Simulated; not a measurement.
A run. Input:

Input:
```yaml
crystal:
  lattice:
    - [0.0, 2.537134, 2.537134]
    - [2.537134, 0.0, 2.537134]
    - [2.537134, 2.537134, 0.0]
  atoms:
    - { symbol: Zr, position: [0.0, 0.0, 0.0] }
    - { symbol: O, position: [0.25, 0.25, 0.25] }
    - { symbol: O, position: [0.75, 0.75, 0.75] }
kpoints:
  mp_grid: { grid: [8, 8, 8] }
basis: { xc_grid: 2 }
hamiltonian:
  xc: pbe
  pseudopotentials: { kind: paw }
scf:
  occupations: { method: gaussian, width: 0.05 }
relax:
  f_tol: 0.02
  max_steps: 150
  cell: {}
output: { eigenvalues: true }
```

Output (shortened):

```
Pseudopotential: Zr, paw, valence charge 12
Pseudopotential: O, paw, valence charge 6
Functional definition: PBE
Crystal: 3 atoms, lattice volume = 32.663 Å³
Basis set: ecut = 420 eV, 609 PW (Γ), exchange–correlation on 48×48×48 points (8 copies of the dense FFT grid, shifted against one another)
Bands: 16, of which v1, the nominal top of the filled ones, is band 12 counted from 1 (11 counted from 0)
Symmetry: 48 space group operations
Space group: Fm-3m (ITA 225), of the structure as read, at distance tolerance 3.2e-5 Å
k-points: 29 of 512
SCF iter   1: F=—  HF=-5323.805216 eV  |F-HF|=—  |Δ(HF+E_count)|=         —  Δρ=2.24e-3  dr2=1.10e-3  ethr=1.77e-3  ⟨swp⟩=5.6  Hψ=2127  notcnv=0
preconditioner: auto → none
SCF iter   2: F=—  HF=-5323.805199 eV  |F-HF|=—  |Δ(HF+E_count)|=   1.70e-5  Δρ=1.55e-3  dr2=6.02e-4  ethr=4.57e-6  ⟨swp⟩=2.0  Hψ=1067  notcnv=0
SCF iter   3: F=—  HF=-5323.805084 eV  |F-HF|=—  |Δ(HF+E_count)|=   1.15e-4  Δρ=5.95e-4  dr2=1.73e-5  ethr=2.51e-6  ⟨swp⟩=2.0  Hψ=641  notcnv=0
SCF iter   4: F=—  HF=-5323.805034 eV  |F-HF|=—  |Δ(HF+E_count)|=   5.03e-5  Δρ=1.72e-4  dr2=1.70e-6  ethr=7.20e-8  ⟨swp⟩=2.0  Hψ=785  notcnv=0
iter 5 did not close the SCF: its close was put off for the readings that it lacked (scf_convergence_deferred on its scf_iter line)
SCF iter   5: F=-5323.805042 eV  HF=-5323.805042 eV  |F-HF|=2.24e-8  |Δ(HF+E_count)|=   7.76e-6  Δρ=1.47e-5  dr2=2.31e-8  ethr=7.07e-9  ⟨swp⟩=2.0  Hψ=810  notcnv=0
SCF iter   6: F=-5323.805042 eV  HF=-5323.805042 eV  |F-HF|=2.09e-10  |Δ(HF+E_count)|=   2.89e-8  Δρ=2.07e-6  dr2=8.33e-10  ethr=9.61e-11  ⟨swp⟩=2.0  Hψ=1650  notcnv=0
SCF 1 converged in 6 iterations: F = -5323.805042 eV  dr2 = 8.33e-10
relax step   1: F+E_penalty+E_count = -5323.80504156 eV  Δ(F+E_penalty+E_count) = +0.000e0 eV  max|allowed force component| = 1.927e-18 eV/Å  Δτ_max = 0.0000 Å  P = +6.095 GPa  Ω = 32.663 Å³  (6 SCF iters, dr2 threshold 1.00e-7 eV, accepted)
Crystal: 3 atoms, lattice volume = 33.582 Å³
Basis set: ecut = 420 eV, 645 PW (Γ), exchange–correlation on 48×48×48 points (8 copies of the dense FFT grid, shifted against one another)
iter 1 solved again at ethr=2.44e-5 eV; its pass at ethr=3.10e-3 eV (dr2=5.85e-3 eV) is discarded
SCF iter   1: F=—  HF=-5323.816642 eV  |F-HF|=—  |Δ(HF+E_count)|=         —  Δρ=4.55e-3  dr2=5.79e-3  ethr=2.44e-5  ⟨swp⟩=1.0  Hψ=2915  notcnv=0
preconditioner: auto → none
SCF iter   2: F=—  HF=-5323.815837 eV  |F-HF|=—  |Δ(HF+E_count)|=   8.05e-4  Δρ=2.82e-3  dr2=2.39e-3  ethr=2.41e-5  ⟨swp⟩=2.0  Hψ=806  notcnv=0
SCF iter   3: F=—  HF=-5323.815287 eV  |F-HF|=—  |Δ(HF+E_count)|=   5.50e-4  Δρ=6.91e-4  dr2=1.64e-4  ethr=9.95e-6  ⟨swp⟩=2.0  Hψ=643  notcnv=0
SCF iter   4: F=—  HF=-5323.815180 eV  |F-HF|=—  |Δ(HF+E_count)|=   1.07e-4  Δρ=1.99e-4  dr2=1.09e-5  ethr=6.83e-7  ⟨swp⟩=2.0  Hψ=635  notcnv=0
SCF iter   5: F=-5323.815188 eV  HF=-5323.815187 eV  |F-HF|=1.25e-7  |Δ(HF+E_count)|=   7.63e-6  Δρ=2.37e-5  dr2=1.15e-7  ethr=1.25e-9  ⟨swp⟩=4.0  Hψ=2217  notcnv=0
SCF 2 converged in 5 iterations: F = -5323.815188 eV  dr2 = 1.15e-7
relax step   2: F+E_penalty+E_count = -5323.81518753 eV  Δ(F+E_penalty+E_count) = -1.015e-2 eV  max|allowed force component| = 1.499e-17 eV/Å  Δτ_max = 0.0000 Å  P = -1.001 GPa  Ω = 33.582 Å³  energy of the carried Pulay correction = -4.009e-3 eV  (5 SCF …
Crystal: 3 atoms, lattice volume = 33.449 Å³
iter 1 solved again at ethr=5.80e-7 eV; its pass at ethr=3.10e-3 eV (dr2=1.39e-4 eV) is discarded
SCF iter   1: F=—  HF=-5323.816337 eV  |F-HF|=—  |Δ(HF+E_count)|=         —  Δρ=6.45e-4  dr2=1.13e-4  ethr=5.80e-7  ⟨swp⟩=2.3  Hψ=2759  notcnv=0
preconditioner: auto → none
SCF iter   2: F=—  HF=-5323.816200 eV  |F-HF|=—  |Δ(HF+E_count)|=   1.37e-4  Δρ=3.99e-4  dr2=4.86e-5  ethr=4.70e-7  ⟨swp⟩=2.0  Hψ=696  notcnv=0
SCF iter   3: F=—  HF=-5323.816189 eV  |F-HF|=—  |Δ(HF+E_count)|=   1.15e-5  Δρ=9.20e-5  dr2=2.81e-6  ethr=2.02e-7  ⟨swp⟩=2.0  Hψ=643  notcnv=0
SCF iter   4: F=-5323.816189 eV  HF=-5323.816189 eV  |F-HF|=7.08e-8  |Δ(HF+E_count)|=   8.65e-9  Δρ=2.54e-5  dr2=1.70e-7  ethr=1.25e-9  ⟨swp⟩=3.0  Hψ=1784  notcnv=0
SCF 3 converged in 4 iterations: F = -5323.816189 eV  dr2 = 1.70e-7
relax step   3: F+E_penalty+E_count = -5323.81618860 eV  Δ(F+E_penalty+E_count) = -1.001e-3 eV  max|allowed force component| = 6.361e-18 eV/Å  Δτ_max = 0.0000 Å  P = -0.032 GPa  Ω = 33.449 Å³  energy of the carried Pulay correction = -3.437e-3 eV  (4 SCF …
Crystal: 3 atoms, lattice volume = 33.449 Å³
Basis set: ecut = 420 eV, 645 PW (Γ), exchange–correlation on 50×50×50 points (8 copies of the dense FFT grid, shifted against one another)
iter 1 solved again at ethr=4.59e-8 eV; its pass at ethr=3.10e-3 eV (dr2=1.10e-5 eV) is discarded
SCF iter   1: F=—  HF=-5323.819858 eV  |F-HF|=—  |Δ(HF+E_count)|=         —  Δρ=2.89e-4  dr2=3.15e-6  ethr=4.59e-8  ⟨swp⟩=3.4  Hψ=3560  notcnv=0
preconditioner: auto → none
SCF iter   2: F=—  HF=-5323.820041 eV  |F-HF|=—  |Δ(HF+E_count)|=   1.83e-4  Δρ=1.43e-4  dr2=1.40e-6  ethr=1.31e-8  ⟨swp⟩=2.0  Hψ=696  notcnv=0
SCF iter   3: F=—  HF=-5323.820061 eV  |F-HF|=—  |Δ(HF+E_count)|=   2.01e-5  Δρ=7.74e-5  dr2=5.94e-7  ethr=5.85e-9  ⟨swp⟩=2.0  Hψ=660  notcnv=0
SCF iter   4: F=—  HF=-5323.820067 eV  |F-HF|=—  |Δ(HF+E_count)|=   5.56e-6  Δρ=9.78e-6  dr2=7.59e-9  ethr=2.47e-9  ⟨swp⟩=2.0  Hψ=685  notcnv=0
SCF iter   5: F=—  HF=-5323.820067 eV  |F-HF|=—  |Δ(HF+E_count)|=   6.83e-8  Δρ=1.49e-6  dr2=3.31e-10  ethr=3.16e-11  ⟨swp⟩=2.0  Hψ=652  notcnv=0
SCF iter   6: F=-5323.820067 eV  HF=-5323.820067 eV  |F-HF|=3.64e-12  |Δ(HF+E_count)|=  4.70e-10  Δρ=1.01e-7  dr2=2.41e-12  ethr=1.00e-12  ⟨swp⟩=3.7  Hψ=2252  notcnv=0
SCF 4 converged in 6 iterations: F = -5323.820067 eV  dr2 = 2.41e-12
relax step   4: F+E_penalty+E_count = -5323.82006684 eV  Δ(F+E_penalty+E_count) = -3.878e-3 eV  max|allowed force component| = 5.590e-18 eV/Å  Δτ_max = 0.0000 Å  P = +0.167 GPa  Ω = 33.449 Å³  stress off target by 1.67e-1 GPa  SCF on the basis re-selected at …
basis re-selected at this cell: Δ(F+E_penalty+E_count) = -3.878e-3 eV, ΔP = +0.199 GPa vs the last step
Crystal: 3 atoms, lattice volume = 33.472 Å³
iter 1 solved again at ethr=1.81e-8 eV; its pass at ethr=3.10e-3 eV (dr2=4.35e-6 eV) is discarded
SCF iter   1: F=—  HF=-5323.819872 eV  |F-HF|=—  |Δ(HF+E_count)|=         —  Δρ=1.12e-4  dr2=3.49e-6  ethr=1.81e-8  ⟨swp⟩=2.2  Hψ=2696  notcnv=0
preconditioner: auto → none
SCF iter   2: F=—  HF=-5323.819981 eV  |F-HF|=—  |Δ(HF+E_count)|=   1.10e-4  Δρ=7.40e-5  dr2=1.66e-6  ethr=1.45e-8  ⟨swp⟩=2.0  Hψ=696  notcnv=0
SCF iter   3: F=—  HF=-5323.819981 eV  |F-HF|=—  |Δ(HF+E_count)|=   3.90e-7  Δρ=1.62e-5  dr2=9.12e-8  ethr=6.92e-9  ⟨swp⟩=2.0  Hψ=640  notcnv=0
SCF iter   4: F=-5323.819981 eV  HF=-5323.819981 eV  |F-HF|=2.60e-9  |Δ(HF+E_count)|=   8.82e-9  Δρ=4.59e-6  dr2=5.95e-9  ethr=2.90e-10  ⟨swp⟩=4.0  Hψ=1390  notcnv=0
SCF 5 converged in 4 iterations: F = -5323.819981 eV  dr2 = 5.95e-9
relax step   5: F+E_penalty+E_count = -5323.81998077 eV  Δ(F+E_penalty+E_count) = +8.607e-5 eV  max|allowed force component| = 5.011e-18 eV/Å  Δτ_max = 0.0000 Å  P = +0.003 GPa  Ω = 33.472 Å³  energy of the carried Pulay correction = -9.814e-5 eV  (4 SCF …
Crystal: 3 atoms, lattice volume = 33.472 Å³
iter 1 solved again at ethr=4.56e-8 eV; its pass at ethr=3.10e-3 eV (dr2=1.10e-5 eV) is discarded
SCF iter   1: F=—  HF=-5323.820257 eV  |F-HF|=—  |Δ(HF+E_count)|=         —  Δρ=2.40e-5  dr2=3.32e-8  ethr=4.56e-8  ⟨swp⟩=3.4  Hψ=3562  notcnv=0
preconditioner: auto → none
SCF iter   2: F=—  HF=-5323.820367 eV  |F-HF|=—  |Δ(HF+E_count)|=   1.10e-4  Δρ=1.25e-5  dr2=1.10e-8  ethr=1.38e-10  ⟨swp⟩=2.4  Hψ=837  notcnv=0
SCF iter   3: F=—  HF=-5323.820367 eV  |F-HF|=—  |Δ(HF+E_count)|=   1.53e-8  Δρ=8.82e-6  dr2=2.33e-8  ethr=4.56e-11  ⟨swp⟩=2.4  Hψ=781  notcnv=0
SCF iter   4: F=—  HF=-5323.820367 eV  |F-HF|=—  |Δ(HF+E_count)|=   4.61e-9  Δρ=1.62e-6  dr2=5.06e-10  ethr=4.56e-11  ⟨swp⟩=2.0  Hψ=659  notcnv=0
SCF iter   5: F=-5323.820367 eV  HF=-5323.820367 eV  |F-HF|=9.09e-13  |Δ(HF+E_count)|=  1.20e-10  Δρ=1.78e-7  dr2=6.83e-12  ethr=1.00e-12  ⟨swp⟩=4.4  Hψ=2282  notcnv=0
SCF 6 converged in 5 iterations: F = -5323.820367 eV  dr2 = 6.83e-12
relax step   6: F+E_penalty+E_count = -5323.82036678 eV  Δ(F+E_penalty+E_count) = -3.860e-4 eV  max|allowed force component| = 7.903e-18 eV/Å  Δτ_max = 0.0000 Å  P = +0.007 GPa  Ω = 33.472 Å³  stress off target by 7.34e-3 GPa  SCF on the basis re-selected at …
basis re-selected at this cell: Δ(F+E_penalty+E_count) = -3.860e-4 eV, ΔP = +0.004 GPa vs the last step
the relaxation is at rest under the 48 symmetry operations that the run kept from its start: a minimum is not shown …
SCF converged after 5 iterations
Stability not checked: this state was not tested for a lower state beside it, because too few of the mixer's solves of this state at the end of the SCF gave a …
Free energy (F): -5323.820367 eV
Harris-Foulkes:  -5323.820367 eV  (|F-HF|=9.09e-13)
Internal energy: -5323.820367 eV  (E = F + TS)
E sigma→0 (E₀):  -5323.820367 eV
Fermi energy:    13.565817 eV
--- Per-component energies (eV) ---
  E_band       = -66.646227
  E_kinetic    = 686.592283
  E_local      = -1151.660539  (includes V_loc(G=0)·N_el)
  E_nonlocal   = 171.103157
  E_hartree    = 379.848203
  E_xc         = -311.769409
  E_vxc        = -382.580144  (∫ρ·V_xc dr)
  E_paw        = -3268.712536  (= ΣΔE_a)
  E_vpaw       = -149.802355  (= ΣTr[D̂ρ^β])
  E_aug_tail   = 0.004986  (compensation charges beyond the density's cutoff)
  E_ewald      = -1829.226512
  E_smearing   =  0.000000  (= −TS)
  E_closure    =  0.000000  (closes the sum)
  Σ components = -5323.820367   (vs F -5323.820367, Δ=0.00e0)
  [band-id]    e_kinetic+e_local+e_nonlocal+2·e_hartree+e_vxc+e_vpaw+e_augmentation_tail = -66.646206   (vs E_band -66.646227, Δ=2.14e-5)
--- Forces (eV/Å), atoms counted from 1 ---
  atom   1  Zr     0.00000000     0.00000000     0.00000000
  atom   2  O      0.00000000     0.00000000     0.00000000
  atom   3  O      0.00000000     0.00000000     0.00000000
  max |Σ_I F_I| component: 6.94e-18 eV/Å
--- Stress (GPa, compression-positive) ---
        0.007342       0.000000       0.000000
        0.000000       0.007342       0.000000
        0.000000       0.000000       0.007342
  P = ⅓ Tr σ = 0.0073 GPa (0.073 kbar)
--- Band table (eV; the first three rows and the last of 29) ---
  k-point 0: bands = ["-36.2467", "-14.0636", "-14.0636", "-14.0636", "-6.2182", "-3.7134", "6.7632", "6.7632", "6.7632", "11.3794", "11.3794", "11.3794", "15.2243", "15.2243", "18.3743", "21.0882"]
  k-point 1: bands = ["-36.2404", "-14.1671", "-14.0734", "-14.0734", "-6.0104", "-3.8639", "6.9107", "6.9107", "7.1698", "11.0132", "11.1070", "11.1070", "15.4998", "15.4998", "18.8438", "20.5889"]
  k-point 2: bands = ["-36.2251", "-14.4013", "-14.0967", "-14.0967", "-5.5585", "-4.1388", "7.2736", "7.2736", "8.1327", "10.2837", "10.6253", "10.6253", "15.8962", "15.8962", "18.6221", "20.4560"]
  k-point 28: bands = ["-36.1891", "-14.5004", "-14.5004", "-14.2306", "-4.5211", "-4.5211", "7.2303", "7.3098", "9.5560", "9.5560", "10.5485", "11.7099", "16.2835", "16.4119", "18.0641", "18.0641"]
--- Relaxed structure (4 steps of the walk, 4 accepted, 2 SCFs on fresh bases) ---
  F+E_penalty+E_count = -5323.82036678 eV   max|allowed force component| = 7.903e-18 eV/Å   (the final SCF, on the basis selected at the relaxed cell)
  cell:  # Å, volume = 33.4719 Å³
    - [0.0, 2.5579005648661384, 2.5579005648661384]
    - [2.5579005648661384, 0.0, 2.5579005648661384]
    - [2.5579005648661384, 2.5579005648661384, 0.0]
  atoms:
    - { symbol: Zr, position: [0.0, 0.0, 0.0] }
    - { symbol: O, position: [0.25, 0.25, 0.25] }
    - { symbol: O, position: [0.7500000000000001, 0.7500000000000001, 0.7500000000000001] }
```

Cost: roughly 6 core-seconds on shared cores.

This is a known high-temperature phase of the composition, computed here at zero pressure and temperature. The PBE relaxation kept the symmetry of its start; whether a distortion lowers the energy is not shown. No spin polarisation was allowed. Spin–orbit coupling is left out wherever it is not named.

Potentials: the later of the program's two PAW sets.

The program is a plane-wave DFT code.
